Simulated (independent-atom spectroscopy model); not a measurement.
Simulated ion backscattering from a thin film (Rutherford cross sections with L'Ecuyer screening, mean atomic weights, no energy loss or resonances); ideal resolution, and atoms about as light as the ion give no peak. Conditions: 1.5 MeV ⁴He ions, scattering angle 150°.

Q: Which composition gives this spectrum?

```
energy (keV)  relative intensity
        1323                38.8
        1380               100.0
```

In this model the signal per atom, relative to the largest, is 0.485 for the peak at 1323, 1.00 for the peak at 1380.

A. Hf₃Sn
B. Hf₅Sn₄
C. HfSn₂
D. Hf₅Sn₃

A: B. Assignments: 1323 Sn, 1380 Hf. Intensity over signal per atom gives Sn 38.8/0.485 ≈ 80, Hf 100.0/1.00 ≈ 100, in the ratio 4 : 5.
